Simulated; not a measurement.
Starting cell, TaC (rock salt):

```
CELL_PARAMETERS angstrom
      0.00000     4.47586     4.47586
      2.23793     0.00000     2.23793
      2.23793     2.23793     0.00000
ATOMIC_POSITIONS crystal
  C  0.00000 0.00000 0.00000
  C  0.50000 0.00000 0.00000
  Ta 0.25000 0.50000 0.50000
  Ta 0.75000 0.50000 0.50000
```

A phonon eigenvector at L = (0.5, 0.0, 0.0) is frozen into this cell: atom i moves by Q times the vector below, so Q is the largest atomic displacement, in Å. The cell is held. It is one choice among 2 degenerate patterns. (q is in reciprocal vectors of the primitive cell; the cell shown is doubled to hold the pattern.)

| atom | x | y | z |
|---|---|---|---|
| C1 | -0.285 | 0.520 | -0.805 |
| C2 | 0.285 | -0.520 | 0.805 |

Atoms not listed stay in place.

These are PBE (plane waves to 420 eV, PAW, scalar-relativistic) values and carry that method's errors. k mesh 9×18×18 (Γ-centred), Fermi-Dirac smearing 0.05 eV. The energy includes the smearing's −TS. With partly filled bands, energies and forces of such displacements shift with the k mesh and the smearing. Spin-orbit coupling is left out, though Ta is heavy. TaC is run without spin polarisation. TaC was relaxed with its symmetry unable to fall. The zero of ΔE is the undisplaced structure. The last digit holds for this mesh only.

| Q (Å) | ΔE (meV/cell) |
|---|---|
| -0.2800 | 1284.8 |
| -0.2333 | 893.5 |
| -0.1867 | withheld |
| -0.1400 | 322.2 |
| -0.0933 | 143.5 |
| -0.0467 | 35.9 |
| 0.0000 | 0.0 |
| 0.0467 | 35.9 |
| 0.0933 | 143.5 |
| 0.1400 | 322.2 |
| 0.1867 | withheld |
| 0.2333 | 893.5 |
| 0.2800 | 1284.8 |

Problem. Fit an even polynomial form (powers 2, 4) to the given rows and predict ΔE at Q = 0.1867.

Solution. Least squares on the 11 given rows: ΔE = (16470)·Q² + (-1061)·Q⁴, in meV/cell with Q in Å; root-mean-square residual 0.15 meV/cell. At 0.1867 the fit gives 572.8 meV/cell; the calculation gives 572.4 meV/cell, so the interpolation is off by 0.4 (+0.1 %). The quadratic term alone would give 574.1 meV/cell.

(A displaced cell: forces are minus the slopes of the energy, force constants its curvatures, and phonons follow from these.)
